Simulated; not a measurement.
With the unnamed program at the LDA level (PAW), PbI2 in the trigonal phase (P3m1; Pearson symbol hP15) relaxes to a = 4.467 Å, c = 34.001 Å. Pb on 1a has 6 nearest neighbours from 3.18 Å (octahedral); Pb on 1b has 6 nearest neighbours from 3.18 Å (octahedral); Pb on 1b has 6 nearest neighbours from 3.18 Å (octahedral); Pb on 1b has 6 nearest neighbours from 3.18 Å (octahedral). Against the elements it lies at -0.58 eV/atom, with no fitted shifts.

The Kohn–Sham gap is 1.91 eV (direct). The valence maximum lies at A and the conduction minimum at A. The screened hybrid HSE06 puts the gap at 2.76 eV. Electrons at the band edge weigh 0.21, 0.21, 0.95 mₑ (principal values). The hole mass is 0.48, 0.55, 0.55 mₑ (principal values).

The bulk modulus is 15.6 GPa.

The first step of the workflow began from a Materials Project structure, measured or hypothetical; the Crystallography Open Database files this formula in space group No. 156, but the cells were not matched. It is not the phase usual at ambient conditions (space group No. 164). The LDA relaxation kept the symmetry of its start; whether a distortion lowers the energy is not shown. A crystal of weakly bound layers computed without a dispersion correction: the cell and the soft elastic constants depend strongly on that. The references are the lowest solids computed at this level, not always the standard phases. Spin–orbit coupling is left out wherever it is not named.

Potentials: the later of the program's two PAW sets.
